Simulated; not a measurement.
GdO in the zincblende structure

The computed numbers are results of PBE+U (U_eff = 6 eV on Gd 4f), scalar-relativistic (collinear spin) in a plane-wave PAW code at 420 eV, Γ-centred 10×10×10 mesh, 0.05 eV Gaussian smearing; PAW files: the program's generated set soft_2.

```
CELL_PARAMETERS angstrom
0.00000 2.69843 2.69843
2.69843 0.00000 2.69843
2.69843 2.69843 0.00000
ATOMIC_POSITIONS crystal
Gd 0.00000 0.00000 0.00000
O 0.25000 0.25000 0.25000
```

The start was a prototype's sites filled with these elements; the Crystallography Open Database holds the compound in this structure.

Magnetic state: ferromagnetic, site spin moments Gd 7.02 μB.

The cell has space group F-43m (read at 0.01 Å). In it the stress is 0.00, 0.00, 0.00, 0.00, 0.00, 0.00 GPa and the largest force component 0.000 eV/Å. Each change below starts from this cell, without further relaxation. Stress is in GPa, positive in compression, in the order xx, yy, zz, yz, xz, xy; energies are counted from the cell above and are free energies with the smearing's entropy, which match forces and stress in a metal.

What happens when atom 1 (Gd) is moved by 0.05 Å along y?

The energy changes by 1.9 meV per cell, and the force on it along the shift is -0.087 eV/Å (−F/u = 1.75 eV/Å²). Stress: 0.05, 0.22, 0.05, 0.00, 0.45, 0.00.
| atom | Fx (eV/Å) | Fy | Fz |
| --- | --- | --- | --- |
| Gd1 | 0.000 | -0.087 | 0.000 |
| O2 | 0.000 | 0.087 | 0.000 |
In a harmonic crystal the energy would rise by −½F·u = ½ × 1.75 × 0.05² eV = 2.2 meV, close to the run's value; the rest is anharmonic or numerical.

What stress follows from an engineering strain of 2 % in yy, atoms carried along?

-1.43, -2.90, -1.43, 0.00, 0.00, 0.00 GPa; the energy changes by 7.2 meV per cell.
The change of the stress over the strain gives a clamped-atom stiffness of about 145 GPa for this component, a secant value that lies under the elastic constant in tension and over it in compression, by several per cent for each per cent of strain.
In a harmonic crystal the energy would rise by V(½Cε² − σ₀ε), with σ₀ the stress of the unstrained cell, = 7.1 meV, which matches.

All atoms and the cell are disturbed at random:
```
CELL_PARAMETERS angstrom
-0.01989 2.73934 2.67153
2.68181 -0.01746 2.66910
2.68785 2.74295 -0.02351
ATOMIC_POSITIONS crystal
Gd 0.00624 0.99599 0.01996
O 0.24376 0.25401 0.23004
```
Give the energy change, the stress and the forces.

49.7 meV per cell; stress 0.53, -0.79, 0.87, 1.65, 2.39, 1.59 GPa. Spin moments: Gd 6.93 μB.
| atom | Fx (eV/Å) | Fy | Fz |
| --- | --- | --- | --- |
| Gd1 | -0.361 | -0.495 | -0.292 |
| O2 | 0.361 | 0.495 | 0.292 |

Spin–orbit coupling, which matters for such heavy elements, is left out. The run wasn't fully tested for a lower electronic state. Site moments are of spin, integrated over atomic spheres.

Time and hardware: 4 timed runs behind this (inputs of 2 atoms) took 8 to 35 s of wall time each, on 2 threads of Intel Xeon 6975P-C (Granite Rapids). Launch command: `dft run input.yaml --threads 2 --pin off --max-ram 3072MiB --backend cpu --events-out ev --progress --plain --runs-dir out`. The hosts were shared, and the program was a development build.
